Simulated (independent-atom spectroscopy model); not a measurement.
Model calculation of the specular X-ray reflectivity by Parratt recursion with Névot-Croce roughness and Henke factors; no beam divergence or background; θ is the grazing angle of incidence, not 2θ. Photon energy 10000 eV (λ = 1.2398 Å).

Problem. A film of Sc lies on Si (density 2.33 g/cm³, roughness 0.23 nm). What thickness, density and surface roughness give this curve?

| θ (°) | log₁₀ R |
| --- | --- |
| 0.09 | -0.02 |
| 0.13 | -0.04 |
| 0.17 | -0.08 |
| 0.21 | -0.55 |
| 0.25 | -1.33 |
| 0.29 | -1.76 |
| 0.33 | -1.84 |
| 0.37 | -2.12 |
| 0.41 | -2.54 |
| 0.45 | -2.67 |
| 0.49 | -2.66 |
| 0.53 | -2.83 |
| 0.57 | -3.16 |
| 0.61 | -3.32 |
| 0.65 | -3.26 |
| 0.69 | -3.31 |
| 0.73 | -3.56 |
| 0.77 | -3.82 |
| 0.81 | -3.78 |
| 0.85 | -3.73 |
| 0.89 | -3.87 |
| 0.93 | -4.16 |
| 0.97 | -4.26 |
| 1.01 | -4.14 |
| 1.05 | -4.16 |
| 1.09 | -4.39 |
| 1.13 | -4.64 |
| 1.17 | -4.57 |
| 1.21 | -4.48 |
| 1.25 | -4.59 |
| 1.29 | -4.87 |
| 1.33 | -4.99 |
| 1.37 | -4.84 |
| 1.41 | -4.82 |
| 1.45 | -5.01 |
| 1.49 | -5.30 |
| 1.53 | -5.25 |
| 1.57 | -5.11 |
| 1.61 | -5.17 |
| 1.65 | -5.45 |

Solution. The curve was made with thickness 19.2 nm, density 2.93 g/cm³ and roughness 0.36 nm. In a fit the fringe spacing fixes the thickness, the fringe contrast, and the critical angle where the film's is the higher one, the density, and the decay at high angle the roughness. Three successive clear minima on this grid, from 1.13° to 1.49°, give λ/(2Δsin θ) ≈ 20 nm without a refraction correction.
